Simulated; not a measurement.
A run. Input:

Input:
```yaml
crystal:
  lattice:
    - [6.8218743301, 3.9386109809, 4.9574686886]
    - [-6.8218743301, 3.9386109809, 4.9574686886]
    - [0.0, -7.8772219617, 4.9574686886]
  atoms:
    - { symbol: Si, position: [0.332985027, 0.1044895438, 0.875683367] }
    - { symbol: Si, position: [0.667014973, 0.8955104562, 0.124316633] }
    - { symbol: Si, position: [0.875683367, 0.332985027, 0.1044895438] }
    - { symbol: Si, position: [0.124316633, 0.667014973, 0.8955104562] }
    - { symbol: Si, position: [0.1044895438, 0.875683367, 0.332985027] }
    - { symbol: Si, position: [0.8955104562, 0.124316633, 0.667014973] }
    - { symbol: Si, position: [0.124316633, 0.8955104562, 0.667014973] }
    - { symbol: Si, position: [0.875683367, 0.1044895438, 0.332985027] }
    - { symbol: Si, position: [0.8955104562, 0.667014973, 0.124316633] }
    - { symbol: Si, position: [0.1044895438, 0.332985027, 0.875683367] }
    - { symbol: Si, position: [0.667014973, 0.124316633, 0.8955104562] }
    - { symbol: Si, position: [0.332985027, 0.875683367, 0.1044895438] }
    - { symbol: O, position: [0.2629121166, 0.0, 0.7370878834] }
    - { symbol: O, position: [0.7370878834, 0.0, 0.2629121166] }
    - { symbol: O, position: [0.7370878834, 0.2629121166, 0.0] }
    - { symbol: O, position: [0.2629121166, 0.7370878834, 0.0] }
    - { symbol: O, position: [0.0, 0.7370878834, 0.2629121166] }
    - { symbol: O, position: [0.0, 0.2629121166, 0.7370878834] }
    - { symbol: O, position: [0.6799583757, 0.9771722203, 0.9771722203] }
    - { symbol: O, position: [0.3200416243, 0.0228277797, 0.0228277797] }
    - { symbol: O, position: [0.9771722203, 0.6799583757, 0.9771722203] }
    - { symbol: O, position: [0.0228277797, 0.3200416243, 0.0228277797] }
    - { symbol: O, position: [0.9771722203, 0.9771722203, 0.6799583757] }
    - { symbol: O, position: [0.0228277797, 0.0228277797, 0.3200416243] }
    - { symbol: O, position: [0.2509623485, 0.890947453, 0.2509623485] }
    - { symbol: O, position: [0.7490376515, 0.109052547, 0.7490376515] }
    - { symbol: O, position: [0.2509623485, 0.2509623485, 0.890947453] }
    - { symbol: O, position: [0.7490376515, 0.7490376515, 0.109052547] }
    - { symbol: O, position: [0.890947453, 0.2509623485, 0.2509623485] }
    - { symbol: O, position: [0.109052547, 0.7490376515, 0.7490376515] }
    - { symbol: O, position: [0.5, 0.8515912551, 0.1484087449] }
    - { symbol: O, position: [0.5, 0.1484087449, 0.8515912551] }
    - { symbol: O, position: [0.1484087449, 0.5, 0.8515912551] }
    - { symbol: O, position: [0.8515912551, 0.5, 0.1484087449] }
    - { symbol: O, position: [0.8515912551, 0.1484087449, 0.5] }
    - { symbol: O, position: [0.1484087449, 0.8515912551, 0.5] }
kpoints:
  mp_grid: { grid: [3, 3, 3] }
basis: { xc_grid: 2 }
hamiltonian:
  xc: pbesol
  pseudopotentials: { kind: paw }
scf:
  occupations: { method: gaussian, width: 0.01 }
relax:
  f_tol: 0.002
  max_steps: 60
  cell: { stress_tol: 0.008 }
output: { eigenvalues: true }
```

Output (shortened):

```
Pseudopotential: Si, paw, valence charge 4
Pseudopotential: O, paw, valence charge 6
Functional definition: PBEsol
Crystal: 36 atoms, lattice volume = 799.205 Å³
Basis set: ecut = 420 eV, 15653 PW (Γ), exchange–correlation on 128×128×128 points (8 copies of the dense FFT grid, shifted against one another)
Bands: 132, of which v1, the nominal top of the filled ones, is band 96 counted from 1 (95 counted from 0)
Symmetry: 12 space group operations
Space group: R-3m (ITA 166), of the structure as read, at distance tolerance 9.3e-5 Å
k-points: 6 of 27
SCF iter   1: F=—  HF=-20959.258554 eV  |F-HF|=—  |Δ(HF+E_count)|=         —  Δρ=9.25e-3  dr2=5.26e-1  ethr=1.77e-3  ⟨swp⟩=7.2  Hψ=4157  notcnv=0  defer=80
preconditioner: auto → Resta (q_TF=auto, 2.151 Å⁻¹)
SCF iter   2: F=—  HF=-20959.115495 eV  |F-HF|=—  |Δ(HF+E_count)|=   1.43e-1  Δρ=1.74e-3  dr2=1.06e-2  ethr=2.74e-4  ⟨swp⟩=3.0  Hψ=1389  notcnv=0  defer=180
SCF iter   3: F=—  HF=-20959.118420 eV  |F-HF|=—  |Δ(HF+E_count)|=   2.92e-3  Δρ=5.61e-4  dr2=1.78e-3  ethr=5.50e-6  ⟨swp⟩=3.0  Hψ=1168  notcnv=0  defer=180
SCF iter   4: F=—  HF=-20959.121702 eV  |F-HF|=—  |Δ(HF+E_count)|=   3.28e-3  Δρ=1.82e-4  dr2=1.86e-4  ethr=9.25e-7  ⟨swp⟩=4.5  Hψ=1072  notcnv=0  defer=180
SCF iter   5: F=—  HF=-20959.121730 eV  |F-HF|=—  |Δ(HF+E_count)|=   2.88e-5  Δρ=4.27e-5  dr2=8.96e-6  ethr=9.71e-8  ⟨swp⟩=3.2  Hψ=1207  notcnv=0  defer=180
SCF iter   6: F=—  HF=-20959.122711 eV  |F-HF|=—  |Δ(HF+E_count)|=   9.81e-4  Δρ=1.01e-5  dr2=5.45e-7  ethr=4.67e-9  ⟨swp⟩=2.2  Hψ=1316  notcnv=0  defer=180
SCF iter   7: F=-20959.122712 eV  HF=-20959.122712 eV  |F-HF|=4.63e-8  |Δ(HF+E_count)|=   1.07e-6  Δρ=3.93e-6  dr2=9.44e-8  ethr=5.21e-11  ⟨swp⟩=18.5  Hψ=5348  notcnv=0
SCF 1 converged in 7 iterations: F = -20959.122712 eV  dr2 = 9.44e-8
relax step   1: F+E_penalty+E_count = -20959.12271213 eV  Δ(F+E_penalty+E_count) = +0.000e0 eV  max|allowed force component| = 1.847e-3 eV/Å  Δτ_max = 0.0000 Å  P = +0.004 GPa  Ω = 799.205 Å³  (7 SCF iters, dr2 threshold 1.00e-7 eV, accepted)
Crystal: 36 atoms, lattice volume = 799.205 Å³
iter 1 solved again at ethr=6.43e-8 eV; its pass at ethr=3.10e-3 eV (dr2=1.24e-4 eV) is discarded
SCF iter   1: F=—  HF=-20959.121724 eV  |F-HF|=—  |Δ(HF+E_count)|=         —  Δρ=4.91e-6  dr2=1.46e-7  ethr=6.43e-8  ⟨swp⟩=8.3  Hψ=7015  notcnv=0
preconditioner: auto → Resta (q_TF=auto, 2.151 Å⁻¹)
SCF iter   2: F=—  HF=-20959.122712 eV  |F-HF|=—  |Δ(HF+E_count)|=   9.89e-4  Δρ=2.59e-6  dr2=3.95e-8  ethr=7.62e-11  ⟨swp⟩=3.0  Hψ=1860  notcnv=0
SCF iter   3: F=—  HF=-20959.122712 eV  |F-HF|=—  |Δ(HF+E_count)|=   3.94e-9  Δρ=1.10e-6  dr2=5.58e-9  ethr=2.06e-11  ⟨swp⟩=2.0  Hψ=1139  notcnv=0
SCF iter   4: F=—  HF=-20959.122712 eV  |F-HF|=—  |Δ(HF+E_count)|=   6.57e-9  Δρ=2.88e-7  dr2=6.08e-10  ethr=2.90e-12  ⟨swp⟩=2.3  Hψ=1170  notcnv=0
SCF iter   5: F=—  HF=-20959.122712 eV  |F-HF|=—  |Δ(HF+E_count)|=  3.64e-10  Δρ=2.32e-7  dr2=2.45e-10  ethr=1.00e-12  ⟨swp⟩=3.0  Hψ=1266  notcnv=0
SCF iter   6: F=—  HF=-20959.122712 eV  |F-HF|=—  |Δ(HF+E_count)|=  1.09e-11  Δρ=1.55e-7  dr2=9.52e-11  ethr=1.00e-12  ⟨swp⟩=1.0  Hψ=765  notcnv=0
SCF iter   7: F=—  HF=-20959.122712 eV  |F-HF|=—  |Δ(HF+E_count)|=    0.00e0  Δρ=5.90e-8  dr2=1.19e-11  ethr=1.00e-12  ⟨swp⟩=1.0  Hψ=765  notcnv=0
SCF iter   8: F=-20959.122712 eV  HF=-20959.122712 eV  |F-HF|=1.46e-11  |Δ(HF+E_count)|=  1.82e-11  Δρ=2.64e-8  dr2=3.44e-12  ethr=1.00e-12  ⟨swp⟩=8.8  Hψ=3702  notcnv=0
SCF 2 converged in 8 iterations: F = -20959.122712 eV  dr2 = 3.44e-12
relax step   2: F+E_penalty+E_count = -20959.12271218 eV  Δ(F+E_penalty+E_count) = -5.358e-8 eV  max|allowed force component| = 1.875e-3 eV/Å  Δτ_max = 0.0000 Å  P = +0.003 GPa  Ω = 799.205 Å³  stress off target by 4.42e-3 GPa  SCF on the basis re-selected at …
basis re-selected at this cell: Δ(F+E_penalty+E_count) = -5.358e-8 eV, ΔP =  0.000 GPa vs the last step
the relaxation is at rest under the 12 symmetry operations that the run kept from its start: a minimum is not shown …
SCF converged after 8 iterations
Free energy (F): -20959.122712 eV
Harris-Foulkes:  -20959.122712 eV  (|F-HF|=1.46e-11)
Internal energy: -20959.122712 eV  (E = F + TS)
E sigma→0 (E₀):  -20959.122712 eV
Fermi energy:    0.867114 eV
--- Per-component energies (eV) ---
  E_band       = -1696.887178
  E_kinetic    = 4810.260033
  E_local      = -24552.791224  (includes V_loc(G=0)·N_el)
  E_nonlocal   = 1451.704980
  E_hartree    = 10167.004515
  E_xc         = -2416.514274
  E_vxc        = -2821.057148  (∫ρ·V_xc dr)
  E_paw        = -9671.495558  (= ΣΔE_a)
  E_vpaw       = -919.075136  (= ΣTr[D̂ρ^β])
  E_aug_tail   = 0.062270  (compensation charges beyond the density's cutoff)
  E_ewald      = -748.579092
  E_core_change = 1.225638  (= ΣΔE_core)
  E_smearing   =  0.000000  (= −TS)
  E_closure    =  0.000000  (closes the sum)
  Σ components = -20959.122712   (vs F -20959.122712, Δ=0.00e0)
  [band-id]    e_kinetic+e_local+e_nonlocal+2·e_hartree+e_vxc+e_vpaw+e_augmentation_tail = -1696.887195   (vs E_band -1696.887178, Δ=-1.72e-5)
--- Forces (eV/Å), atoms counted from 1 ---
  atom   1  Si    -0.00003103     0.00036587    -0.00019102
  atom   2  Si     0.00003103    -0.00036587     0.00019102
  atom   3  Si    -0.00030134    -0.00020981    -0.00019102
  atom   4  Si     0.00030134     0.00020981     0.00019102
  atom   5  Si     0.00033237    -0.00015607    -0.00019102
  atom   6  Si    -0.00033237     0.00015607     0.00019102
  atom   7  Si     0.00033237     0.00015607     0.00019102
  atom   8  Si    -0.00033237    -0.00015607    -0.00019102
  atom   9  Si    -0.00003103    -0.00036587     0.00019102
  atom  10  Si     0.00003103     0.00036587    -0.00019102
  atom  11  Si    -0.00030134     0.00020981     0.00019102
  atom  12  Si     0.00030134    -0.00020981    -0.00019102
  atom  13  O     -0.00082639    -0.00143134     0.00000000
  atom  14  O      0.00082639     0.00143134     0.00000000
  atom  15  O      0.00165277     0.00000000     0.00000000
  atom  16  O     -0.00165277     0.00000000     0.00000000
  atom  17  O     -0.00082639     0.00143134     0.00000000
  atom  18  O      0.00082639    -0.00143134     0.00000000
  atom  19  O     -0.00162372    -0.00093746    -0.00030110
  atom  20  O      0.00162372     0.00093746     0.00030110
  atom  21  O      0.00162372    -0.00093746    -0.00030110
  atom  22  O     -0.00162372     0.00093746     0.00030110
  atom  23  O      0.00000000     0.00187491    -0.00030110
  atom  24  O      0.00000000    -0.00187491     0.00030110
  atom  25  O      0.00013008    -0.00007510    -0.00017598
  atom  26  O     -0.00013008     0.00007510     0.00017598
  atom  27  O      0.00000000     0.00015020    -0.00017598
  atom  28  O      0.00000000    -0.00015020     0.00017598
  atom  29  O     -0.00013008    -0.00007510    -0.00017598
  atom  30  O      0.00013008     0.00007510     0.00017598
  atom  31  O      0.00050257    -0.00087048     0.00000000
  atom  32  O     -0.00050257     0.00087048     0.00000000
  atom  33  O      0.00050257     0.00087048     0.00000000
  atom  34  O     -0.00050257    -0.00087048     0.00000000
  atom  35  O     -0.00100515     0.00000000     0.00000000
  atom  36  O      0.00100515     0.00000000     0.00000000
  max |Σ_I F_I| component: 1.36e-18 eV/Å
--- Stress (GPa, compression-positive) ---
        0.003017       0.000000       0.000000
        0.000000       0.003017       0.000000
        0.000000       0.000000       0.004418
  P = ⅓ Tr σ = 0.0035 GPa (0.035 kbar)
--- Band table (eV; the first three rows and the last of 6) ---
  k-point 0: bands = ["-21.2554", "-20.7665", "-20.7665", "-20.6126", "-20.6126", "-20.3200", "-20.3137", "-20.0963", "-20.0963", "-19.8935", "-19.8935", "-19.2298", "-19.2034", "-19.1969", "-19.1870", "-19.1870", "-19.1805", "-19.1805", "-19.1784", …
  k-point 1: bands = ["-21.2013", "-20.9512", "-20.7122", "-20.6123", "-20.4844", "-20.4248", "-20.2450", "-20.1837", "-20.0969", "-19.9664", "-19.6453", "-19.2800", "-19.2226", "-19.2090", "-19.1987", "-19.1974", "-19.1858", "-19.1811", "-19.1788", …
  k-point 2: bands = ["-21.1350", "-20.9916", "-20.8349", "-20.5817", "-20.4328", "-20.3465", "-20.3372", "-20.2652", "-20.0755", "-19.8096", "-19.6001", "-19.3904", "-19.2217", "-19.2069", "-19.2027", "-19.1995", "-19.1882", "-19.1844", "-19.1815", …
  k-point 5: bands = ["-21.0978", "-20.9571", "-20.8300", "-20.7225", "-20.5280", "-20.4888", "-20.1900", "-20.1175", "-19.9351", "-19.7991", "-19.6798", "-19.4604", "-19.2253", "-19.2107", "-19.1954", "-19.1941", "-19.1934", "-19.1910", "-19.1852", …
--- Relaxed structure (1 steps of the walk, 1 accepted, 1 SCFs on fresh bases) ---
  F+E_penalty+E_count = -20959.12271218 eV   max|allowed force component| = 1.875e-3 eV/Å   (the final SCF, on the basis selected at the relaxed cell)
  cell:  # Å, volume = 799.2047 Å³
    - [6.82187433010488, 3.9386109808805165, 4.957468688586759]
    - [-6.82187433010488, 3.9386109808805165, 4.957468688586759]
    - [0.0, -7.877221961711033, 4.9574686886264825]
  atoms:
    - { symbol: Si, position: [0.332985027, 0.10448954380000003, 0.8756833670000002] }
    - { symbol: Si, position: [0.6670149730000001, 0.8955104562000001, 0.12431663300000001] }
    - { symbol: Si, position: [0.8756833670000002, 0.3329850270000001, 0.10448954379999997] }
    - { symbol: Si, position: [0.12431663300000018, 0.6670149730000001, 0.8955104562] }
    - { symbol: Si, position: [0.10448954380000008, 0.875683367, 0.33298502699999993] }
    - { symbol: Si, position: [0.8955104562, 0.12431663300000001, 0.667014973] }
    - { symbol: Si, position: [0.12431663300000001, 0.8955104562, 0.667014973] }
    - { symbol: Si, position: [0.875683367, 0.10448954380000008, 0.33298502699999993] }
    - { symbol: Si, position: [0.8955104562000001, 0.6670149730000001, 0.12431663300000001] }
    - { symbol: Si, position: [0.10448954380000003, 0.332985027, 0.8756833670000002] }
    - { symbol: Si, position: [0.6670149730000001, 0.12431663300000018, 0.8955104562] }
    - { symbol: Si, position: [0.3329850270000001, 0.8756833670000002, 0.10448954379999997] }
    - { symbol: O, position: [0.2629121166, 0.0, 0.7370878834000001] }
    - { symbol: O, position: [0.7370878834000001, 5.551115123125783e-17, 0.2629121166] }
    - { symbol: O, position: [0.7370878834, 0.2629121166, -5.551115123125783e-17] }
    - { symbol: O, position: [0.2629121166, 0.7370878834, -5.551115123125783e-17] }
    - { symbol: O, position: [5.551115123125783e-17, 0.7370878834000001, 0.2629121166] }
    - { symbol: O, position: [0.0, 0.2629121166, 0.7370878834000001] }
    - { symbol: O, position: [0.6799583757, 0.9771722203, 0.9771722202999998] }
    - { symbol: O, position: [0.3200416243, 0.022827779700000037, 0.022827779699999995] }
    - { symbol: O, position: [0.9771722203, 0.6799583757, 0.9771722202999998] }
    - { symbol: O, position: [0.022827779700000037, 0.3200416243, 0.022827779699999995] }
    - { symbol: O, position: [0.9771722203, 0.9771722203, 0.6799583756999998] }
    - { symbol: O, position: [0.022827779699999995, 0.022827779699999995, 0.3200416243] }
    - { symbol: O, position: [0.2509623485, 0.890947453, 0.2509623484999999] }
    - { symbol: O, position: [0.7490376515000001, 0.10905254700000011, 0.7490376515000001] }
    - { symbol: O, position: [0.2509623485, 0.2509623485, 0.890947453] }
    - { symbol: O, position: [0.7490376515000001, 0.7490376515000001, 0.10905254699999994] }
    - { symbol: O, position: [0.890947453, 0.2509623485, 0.2509623484999999] }
    - { symbol: O, position: [0.10905254700000011, 0.7490376515000001, 0.7490376515000001] }
    - { symbol: O, position: [0.5, 0.8515912551, 0.1484087449] }
    - { symbol: O, position: [0.5, 0.1484087449000001, 0.8515912551] }
    - { symbol: O, position: [0.1484087449000001, 0.5, 0.8515912551] }
    - { symbol: O, position: [0.8515912551, 0.5, 0.1484087449] }
    - { symbol: O, position: [0.8515912551, 0.14840874490000006, 0.5] }
    - { symbol: O, position: [0.14840874490000006, 0.8515912551, 0.5] }
```

Cost: roughly 2.0 core-minutes on shared cores.

The first step of the workflow began from a Materials Project structure, measured or hypothetical; the Crystallography Open Database copy checked does not list it. It is not quartz (space group No. 152 or 154), the phase usual at ambient conditions. Symmetry was held in the PBEsol relaxation; whether a distortion lowers the energy is not shown.

Potentials: the later of the program's two PAW sets.

The program is a plane-wave DFT code.
